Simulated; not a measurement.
According to the unnamed program at the PBEsol level (PAW), WN in the hexagonal phase (P-6m2; N on 1a, W on 1d) relaxes to a = 2.840 Å, c = 2.879 Å. N has 6 nearest neighbours from 2.18 Å (trigonal prismatic); W has 6 nearest neighbours from 2.18 Å (trigonal prismatic). Against the elements it lies at -0.28 eV/atom, with no fitted shifts.

Electronic character: metallic (no gap). Gap from PBEsol with spin–orbit coupling: none (metallic).

An equation-of-state fit gives a bulk modulus of 403 GPa. The relaxed-ion elastic constants in GPa are C11 = 687, C12 = 209, C13 = 281, C33 = 744, C44 = 125. The elastic constants imply a Debye temperature near 511 K. Bader charges are N -1.42, W +1.42 e.

The workflow started from an entry of the Crystallography Open Database (COD), which files this formula under 2 space groups. Its standing as an ambient phase is unchecked. Symmetry was held in the PBEsol relaxation; its stability against distortions is not shown here. The run is not spin-polarised. With an odd number of electrons in the cell and no spin polarisation, the count alone makes it a metal. As this level gives no gap, shear constants depend on the k-mesh and smearing (Fermi–Dirac, 0.1 eV here). On the denser mesh and wider smearing of the elastic run this cell carries a stress of 0.3 GPa. The references are the lowest solids computed at this level, not always the standard phases (solids in place of the gases). Spin–orbit coupling is left out wherever it is not named.

Potentials: the later of the program's two PAW sets.
